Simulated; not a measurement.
NbAlB in space group Cmcm (No. 63; Al on 4c, B on 4c, Nb on 4c) under volume change, DFT-PBEsol with PAW potentials, shape and atoms relaxed at each volume.

| V (Å³/atom) | E − E(relaxed) (meV/atom) | P (GPa) |
|---|---|---|
| 11.369 | 70.4 | 21.82 |
| 11.744 | ? | ? |
| 12.118 | 7.0 | 6.12 |
| 12.493 | 0.0 | 0.00 |
| 12.868 | 6.2 | -5.16 |
| 13.243 | 23.5 | -9.51 |
| 13.618 | ? | ? |

### Question
Some entries are withheld; supply them.

### Answer

- 11.744, E − E(relaxed) (meV/atom): 29.5
- 11.744, P (GPa): 13.34
- 13.618, E − E(relaxed) (meV/atom): 50.1
- 13.618, P (GPa): -13.11

### Question
What does a third-order Birch–Murnaghan fit give for V₀, B₀ and B′?

### Answer
V₀ = 12.49 Å³/atom, B₀ = 186 GPa, B′ = 4.6.

The start of the workflow was typed in or built on a structure type; neither database checked (COD, Materials Project) lists it. Whether it is the stable phase at ambient conditions was not checked. The cell was relaxed with PBEsol under the symmetry of its start; whether a distortion lowers the energy is not shown. No spin polarisation was allowed.

Potentials: the earlier of the program's two PAW sets. The files were generated under PBE; for other functionals the program regenerates the frozen cores, and for LDA and PBEsol the local potential too.
